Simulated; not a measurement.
## Competing defect configurations in corundum Al2O3, charge −1

Calculated with an electronic-structure code (density functional theory, PAW, plane waves); no spin–orbit coupling unless a column names it. Supercell Al47O71Sb, charge −1, a = 9.548 Å, b = 9.548 Å, c = 13.014 Å, α = 90.00°, β = 90.00°, γ = 120.00°, the single k point (¼, ¼, ¼) without its symmetry partners. All starts hold the same atoms, so total energies compare directly. Each was relaxed with PBEsol in a fixed cell; other functionals are single points on PBEsol atoms.

Starts (places in fractions of the cell):
- start 1: Sb started on an Al site and an O vacancy, 1.86 Å apart on the ideal sites at (0.500, 0.500, 0.352; 0.667, 0.680, 0.417)
- start 2: Sb started on an Al site and an O vacancy, 1.97 Å apart on the ideal sites at (0.500, 0.500, 0.352; 0.653, 0.500, 0.250)

Task: Which start is likely to end lowest, and by about how much?

Result: PBEsol: start 1, by 1.78 eV over the next; HSE06: start 1, by 1.82 eV over the next.

```tsv
start	PBEsol energy above the lowest (eV)	HSE06 energy above the lowest (eV)	moment (μB; PBEsol, HSE06)	nearest atoms at the end (Å)
start 1	0.00	0.00	1.0; 1.0	O 2.26, O 2.28, O 2.39, O 2.56
start 2	1.78	1.82	1.0; 1.0	O 2.14, O 2.20, O 2.26, O 2.41
```

The functionals agree on the lowest. By HSE06 the Boltzmann weight of the second against the lowest is about 7e-10 at 1000 K, before site counts and vibrations.

Nearest atoms count from the first placed atom, else from the first vacant site. Each end is a point of small forces, not tested as a minimum, and a lower structure may exist that no start reached.

Wall-clock times with 119 atoms in the input: PBEsol relaxation (2 runs), 26 to 58 s each; HSE06 single point (2 runs), 77 s to 1.9 min each. They ran on one NVIDIA H100 GPU, with 4 threads of AMD EPYC 7R13. Launch command of the longest: `dft run in.yaml --threads 4 --pin off --max-ram 61750MiB --runs-dir r --events-out ev --progress --plain --backend cuda --devices 0, --max-vram 37GiB`. This isn't a like-for-like benchmark. The hosts were shared, so the times are rough. The program was a development build.
